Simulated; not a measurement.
# BiSbO3: zone-centre modes

Theory: DFT PBE+D3(BJ), scalar-relativistic, plane waves, PAW. Settings: plane waves to 420 eV, k-mesh 6×6×6 (Γ-centred), Gaussian smearing 0.05 eV. Spin–orbit coupling is left out, which can shift energies with elements as heavy as these. No spin polarisation.

The undisturbed cell (relaxed at this level; it needn't be the usual structure):

```
Sb Bi O
1.0
     3.17178    1.83123    4.51972
    -3.17178    1.83123    4.51972
     0.00000   -3.66246    4.51972
Sb Bi O
2 2 6
Direct
  0.64084 0.64084 0.64084
  0.35916 0.35916 0.35916
  0.86950 0.86950 0.86950
  0.13050 0.13050 0.13050
  0.23915 0.50936 0.01869
  0.01869 0.23915 0.50936
  0.50936 0.01869 0.23915
  0.49064 0.98131 0.76085
  0.98131 0.76085 0.49064
  0.76085 0.49064 0.98131
```

Harmonic modes by finite displacements of 0.02 Å, without the LO–TO term.

At this geometry, is the structure stable against these modes?

Yes: no mode is imaginary beyond 10 cm⁻¹, and only the three translations lie near zero.

List the wavenumbers in cm⁻¹.

0, 0, 0, 88, 88, 89, 89, 96, 143, 143, 152, 180, 194, 194, 202, 207, 277, 277, 309, 309, 340, 340, 349, 385, 385, 411, 418, 418, 521, 547.

Cost: 1 run of about 18 core-minutes, on Arm Neoverse V1 (shared hosts).